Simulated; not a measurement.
A run. Input:

Input:
```yaml
crystal:
  lattice:
    - [-4.7246481252, 4.7246481252, 4.7246481252]
    - [4.7246481252, -4.7246481252, 4.7246481252]
    - [4.7246481252, 4.7246481252, -4.7246481252]
  atoms:
    - { symbol: Te, position: [0.1551156764, 0.1551156764, 0.1551156764] }
    - { symbol: Te, position: [0.8448843236, 0.5, 0.0] }
    - { symbol: Te, position: [0.5, 0.0, 0.3448843236] }
    - { symbol: Te, position: [0.0, 0.8448843236, 0.5] }
    - { symbol: Te, position: [0.3448843236, 0.5, 0.0] }
    - { symbol: Te, position: [0.6551156764, 0.6551156764, 0.6551156764] }
    - { symbol: Te, position: [0.0, 0.3448843236, 0.5] }
    - { symbol: Te, position: [0.5, 0.0, 0.8448843236] }
    - { symbol: La, position: [0.25, 0.625, 0.375] }
    - { symbol: La, position: [0.375, 0.25, 0.625] }
    - { symbol: La, position: [0.75, 0.875, 0.125] }
    - { symbol: La, position: [0.125, 0.75, 0.875] }
    - { symbol: La, position: [0.625, 0.375, 0.25] }
    - { symbol: La, position: [0.875, 0.125, 0.75] }
kpoints:
  mp_grid: { grid: [6, 6, 6] }
  band_path:
    path:
      - [[0.0, 0.0, 0.0], [0.5, -0.5, 0.5], [0.0, 0.0, 0.5], [0.0, 0.0, 0.0], [0.25, 0.25, 0.25], [0.5, -0.5, 0.5]]  # Γ-H-N-Γ-P-H
      - [[0.25, 0.25, 0.25], [0.0, 0.0, 0.5]]  # P-N
    npoints: 10
basis: { xc_grid: 2 }
hamiltonian:
  xc: lda
  pseudopotentials: { kind: paw }
scf:
  n_extra_bands: 28
  convergence: { dr2_threshold: 0.0000000001 }
  occupations: { method: gaussian, width: 0.05 }
checkpoint: { write: metal.run }
output:
  forces: true
  stress: true
  eigenvalues: true
  cutoff_correction: 700 eV
  dos:
    e_range: [-15.0, 12.0]
    de: 0.05
    nscf_kmesh: { grid: [10, 10, 10] }
    projected: { site_lists: { cell: [La, Te] } }
```

Output (shortened):

```
La: projections on atomic orbitals take those of the free atom [Kr 4d10] 4f0 5s2 5p6 5d1 6s2, of charge +0.00 (hamiltonian.pseudopotentials.projection_atoms) …
Pseudopotential: Te, paw, valence charge 16
Pseudopotential: La, paw, valence charge 11
Functional definition: SPW92
Crystal: 14 atoms, lattice volume = 421.860 Å³
Basis set: ecut = 420 eV, 8247 PW (Γ), exchange–correlation on 120×120×120 points (8 copies of the dense FFT grid, shifted against one another)
Bands: 125, of which v1, the nominal top of the filled ones, is band 97 counted from 1 (96 counted from 0)
Symmetry: 24 space group operations
Space group: I-43d (ITA 220), of the structure as read, at distance tolerance 7.5e-5 Å
k-points: 16 of 216 (time reversal used)
SCF iter   1: F=—  HF=-91097.421419 eV  |F-HF|=—  |Δ(HF+E_count)|=         —  Δρ=5.23e-3  dr2=6.74e-2  ethr=1.77e-3  ⟨swp⟩=7.0  Hψ=9139  notcnv=0
preconditioner: auto → Kerker (q_TF=auto, 2.397 Å⁻¹)
SCF iter   2: F=—  HF=-91097.407342 eV  |F-HF|=—  |Δ(HF+E_count)|=   1.41e-2  Δρ=2.67e-3  dr2=1.49e-2  ethr=3.47e-5  ⟨swp⟩=4.9  Hψ=4037  notcnv=0  defer=320
SCF iter   3: F=—  HF=-91097.407645 eV  |F-HF|=—  |Δ(HF+E_count)|=   3.03e-4  Δρ=6.99e-4  dr2=1.41e-3  ethr=7.67e-6  ⟨swp⟩=3.2  Hψ=3374  notcnv=0  defer=320
SCF iter   4: F=—  HF=-91097.407851 eV  |F-HF|=—  |Δ(HF+E_count)|=   2.06e-4  Δρ=1.03e-4  dr2=5.93e-5  ethr=7.28e-7  ⟨swp⟩=2.9  Hψ=2625  notcnv=0  defer=320
SCF iter   5: F=—  HF=-91097.407835 eV  |F-HF|=—  |Δ(HF+E_count)|=   1.60e-5  Δρ=3.27e-5  dr2=6.10e-6  ethr=3.06e-8  ⟨swp⟩=2.1  Hψ=3306  notcnv=0  defer=320
SCF iter   6: F=—  HF=-91097.407774 eV  |F-HF|=—  |Δ(HF+E_count)|=   6.12e-5  Δρ=1.07e-5  dr2=1.01e-6  ethr=3.14e-9  ⟨swp⟩=2.0  Hψ=3557  notcnv=0  defer=320
SCF iter   7: F=—  HF=-91097.407774 eV  |F-HF|=—  |Δ(HF+E_count)|=   1.72e-7  Δρ=3.36e-6  dr2=9.76e-8  ethr=5.20e-10  ⟨swp⟩=2.0  Hψ=2094  notcnv=0  defer=320
SCF iter   8: F=—  HF=-91097.407774 eV  |F-HF|=—  |Δ(HF+E_count)|=   1.59e-8  Δρ=6.41e-7  dr2=1.70e-9  ethr=5.03e-11  ⟨swp⟩=2.0  Hψ=2225  notcnv=0  defer=320
SCF iter  10: F=-91097.407774 eV  HF=-91097.407774 eV  |F-HF|=2.91e-11  |Δ(HF+E_count)|=  5.82e-11  Δρ=5.54e-8  dr2=1.49e-11  ethr=1.00e-12  ⟨swp⟩=16.9  Hψ=11464  notcnv=0
SCF 1 converged in 10 iterations: F = -91097.407774 eV  dr2 = 1.49e-11
NSCF: frozen V_eff on 62 k-points
NSCF: frozen V_eff on 47 k-points
SCF converged after 10 iterations
Free energy (F): -91097.407774 eV
Harris-Foulkes:  -91097.407774 eV  (|F-HF|=2.91e-11)
Internal energy: -91097.393749 eV  (E = F + TS)
E sigma→0 (E₀):  -91097.400762 eV
Entropy (-TS):   -0.014024 eV (-1.002 meV/atom)
Estimated correction to a cutoff of 700 eV: -0.013107 eV
Fermi energy:    12.515558 eV
--- Per-component energies (eV) ---
  E_band       = -1931.896752
  E_kinetic    = 2621.696695
  E_local      = -11222.349629  (includes V_loc(G=0)·N_el)
  E_nonlocal   = -1827.832319
  E_hartree    = 6857.066068
  E_xc         = -1831.229329
  E_vxc        = -1737.232731  (∫ρ·V_xc dr)
  E_paw        = -67556.715257  (= ΣΔE_a)
  E_vpaw       = -3480.309250  (= ΣTr[D̂ρ^β])
  E_aug_tail   = -0.001589  (compensation charges beyond the density's cutoff)
  E_ewald      = -18145.393978
  E_core_change = 7.365588  (= ΣΔE_core)
  E_smearing   = -0.014024  (= −TS)
  E_closure    =  0.000000  (closes the sum)
  Σ components = -91097.407774   (vs F -91097.407774, Δ=0.00e0)
  [band-id]    e_kinetic+e_local+e_nonlocal+2·e_hartree+e_vxc+e_vpaw+e_augmentation_tail = -1931.896688   (vs E_band -1931.896752, Δ=6.45e-5)
--- Forces (eV/Å), atoms counted from 1 ---
  atom   1  Te    -0.00013965    -0.00013965    -0.00013965
  atom   2  Te    -0.00013965     0.00013965     0.00013965
  atom   3  Te     0.00013965     0.00013965    -0.00013965
  atom   4  Te     0.00013965    -0.00013965     0.00013965
  atom   5  Te    -0.00013965     0.00013965     0.00013965
  atom   6  Te    -0.00013965    -0.00013965    -0.00013965
  atom   7  Te     0.00013965    -0.00013965     0.00013965
  atom   8  Te     0.00013965     0.00013965    -0.00013965
  atom   9  La     0.00000000     0.00000000     0.00000000
  atom  10  La     0.00000000     0.00000000     0.00000000
  atom  11  La     0.00000000     0.00000000     0.00000000
  atom  12  La     0.00000000     0.00000000     0.00000000
  atom  13  La     0.00000000     0.00000000     0.00000000
  atom  14  La     0.00000000     0.00000000     0.00000000
  max |Σ_I F_I| component: 6.53e-18 eV/Å
--- Stress (GPa, compression-positive) ---
        0.001829       0.000000       0.000000
        0.000000       0.001829       0.000000
        0.000000       0.000000       0.001829
  P = ⅓ Tr σ = 0.0018 GPa (0.018 kbar)
--- Band table (eV; the first three rows and the last of 16) ---
  k-point 0: bands = ["-24.7127", "-24.7127", "-24.7127", "-24.7111", "-24.7111", "-24.7109", "-24.7109", "-24.7109", "-24.7091", "-24.7091", "-24.7090", "-24.7090", "-24.7090", "-24.7087", "-24.7087", "-24.7087", "-24.6991", "-24.6980", "-24.6980", …
  k-point 1: bands = ["-24.7131", "-24.7128", "-24.7126", "-24.7114", "-24.7111", "-24.7108", "-24.7105", "-24.7103", "-24.7094", "-24.7093", "-24.7091", "-24.7090", "-24.7089", "-24.7088", "-24.7087", "-24.7086", "-24.6990", "-24.6982", "-24.6979", …
  k-point 2: bands = ["-24.7135", "-24.7132", "-24.7121", "-24.7112", "-24.7111", "-24.7106", "-24.7103", "-24.7099", "-24.7097", "-24.7094", "-24.7092", "-24.7091", "-24.7090", "-24.7088", "-24.7086", "-24.7085", "-24.6988", "-24.6984", "-24.6976", …
  k-point 15: bands = ["-24.7120", "-24.7120", "-24.7120", "-24.7120", "-24.7120", "-24.7120", "-24.7098", "-24.7098", "-24.7098", "-24.7098", "-24.7088", "-24.7088", "-24.7088", "-24.7088", "-24.7088", "-24.7088", "-24.6977", "-24.6977", "-24.6977", …
```

Cost: around 13 core-minutes (rough) on shared cores.

The workflow started from an entry of the Crystallography Open Database (COD). Whether it is the stable phase at ambient conditions was not checked. The cell was relaxed with LDA under the symmetry of its start; whether a distortion lowers the energy is not shown. Scalar-relativistic: spin–orbit coupling is off unless named, which matters more the heavier the elements.

Potentials: the later of the program's two PAW sets.

The program is a plane-wave DFT code.
